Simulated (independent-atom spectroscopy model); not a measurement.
## Angle-resolved photoemission from 1.5 nm WO₃ on MgO

Calculated: angle-resolved photoelectron peak ratio of a uniform film on a substrate, with effective attenuation lengths from TPP-2M inelastic mean free paths (nominal band gaps) corrected for elastic scattering by the single-scattering albedo, Dirac-Hartree-Slater cross sections, magic-angle geometry in the dipole approximation. Angles are from the surface normal. Film WO₃ (6.88 g/cm³) on MgO (3.58 g/cm³), photon energy 1486.7 eV, peaks W 4d5/2 (film) and Mg 1s (substrate).

Attenuation lengths: 1.80 nm for the film peak in the film, 0.487 nm for the substrate peak in the film and 0.545 nm in the substrate.

The ratio is R = R∞·[1 − exp(−d/(L_f cos θ))]/exp(−d/(L_s cos θ)), with L_f and L_s the first two lengths and R∞ = 0.9270 the ratio of the bulk signals, which holds the third.

```tsv
emission angle (°)	film/substrate ratio
0	11.4
10	12.1
20	14.5
30	20.1
40	34.4
45	50.2
50	81.5
55	153
```
